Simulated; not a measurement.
Gd:
```xyz
2
Lattice="3.5394 0.0000 0.0000 -1.7697 3.0652 0.0000 0.0000 0.0000 5.6437" Properties=species:S:1:pos:R:3 pbc="T T T"
Gd     0.0000     2.0435     0.0000
Gd     1.7697     1.0217     2.8219
```
The run is spin-polarised; directions of the spins, atom by atom: ↑ ↓.

Relaxed with DFT-PBEsol with PAW potentials. Indices refer to the conventional cell of P6_3/mmc, a = b = 3.5394 Å, c = 5.6437 Å, α = β = 90.00°, γ = 120.00°.

Question: Simulate the powder diffraction pattern (Fe Kα, λ = 1.93735 Å; lines above 1 %) up to 2θ = 90°.

Answer: Simulated powder pattern, Fe Kα, λ = 1.93735 Å (kinematic, ideal powder, no thermal factors, no anomalous dispersion; the 30 strongest lines at most, above 1 %, up to 2θ = 90°):

```json
[
 {"2θ (°)": "36.85", "d (Å)": "3.065", "I/Imax (%)": "24", "hkl": "(1 0 -1 0)"},
 {"2θ (°)": "40.15", "d (Å)": "2.822", "I/Imax (%)": "25", "hkl": "(0002)"},
 {"2θ (°)": "42.15", "d (Å)": "2.694", "I/Imax (%)": "100", "hkl": "(1 0 -1 1)"},
 {"2θ (°)": "55.63", "d (Å)": "2.076", "I/Imax (%)": "15", "hkl": "(1 0 -1 2)"},
 {"2θ (°)": "66.37", "d (Å)": "1.770", "I/Imax (%)": "19", "hkl": "(1 1 -2 0)"},
 {"2θ (°)": "74.34", "d (Å)": "1.603", "I/Imax (%)": "20", "hkl": "(1 0 -1 3)"},
 {"2θ (°)": "78.40", "d (Å)": "1.533", "I/Imax (%)": "3.0", "hkl": "(2 0 -2 0)"},
 {"2θ (°)": "80.50", "d (Å)": "1.499", "I/Imax (%)": "23", "hkl": "(1 1 -2 2)"},
 {"2θ (°)": "81.83", "d (Å)": "1.479", "I/Imax (%)": "16", "hkl": "(2 0 -2 1)"},
 {"2θ (°)": "86.72", "d (Å)": "1.411", "I/Imax (%)": "3.2", "hkl": "(0004)"}
]
```

Symmetry was held in the PBEsol relaxation, as lowered by the spin order. Magnetic state: antiferromagnetic, chosen from 5 collinear starts compared on coarse meshes (ties went to the first, and starts can fall back to one state), not a proven ground state. Textbook magnetic order: ferromagnetic. The 4f shell is in the valence, and the state reached may lie above the lowest one. No Hubbard U is applied. Point labels and valley counts follow the cell and symmetry of the run, lower than the named group. Axis ratios of metals converge slowly with the k-mesh, so a and c are less sure than the volume. Scalar-relativistic: spin–orbit coupling is off unless named, which matters more the heavier the elements.

Potentials: the earlier of the program's two PAW sets. The files were generated under PBE; for other functionals the program regenerates the frozen cores, and for LDA and PBEsol the local potential too.
